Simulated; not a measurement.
A starting guess for BaO:

```xyz
2
Lattice="0.0000 2.7615 2.7615 2.7615 0.0000 2.7615 2.7615 2.7615 0.0000" Properties=species:S:1:pos:R:3 pbc="T T T"
Ba     0.0000     0.0000     0.0000
O      2.7615     2.7615     2.7615
```

What pressure does plane-wave PAW PBE find here?

2.0 GPa.

Cell and atoms are relaxed under the start's symmetry. What changes?

The volume grows by 2.8 % and the energy changes by -4 meV/atom; space group Fm-3m. Structure at the end of this first relaxation, on an 8×8×8 k-mesh:
```xyz
2
Lattice="0.0000 2.7867 2.7867 2.7867 0.0000 2.7867 2.7867 2.7867 0.0000" Properties=species:S:1:pos:R:3 pbc="T T T"
Ba     0.0000     0.0000     0.0000
O      2.7867     2.7867     2.7867
```

The cell was relaxed with PBE under the symmetry of its start. Scalar-relativistic: spin–orbit coupling is off unless named, which matters more the heavier the elements.

Potentials: the later of the program's two PAW sets.
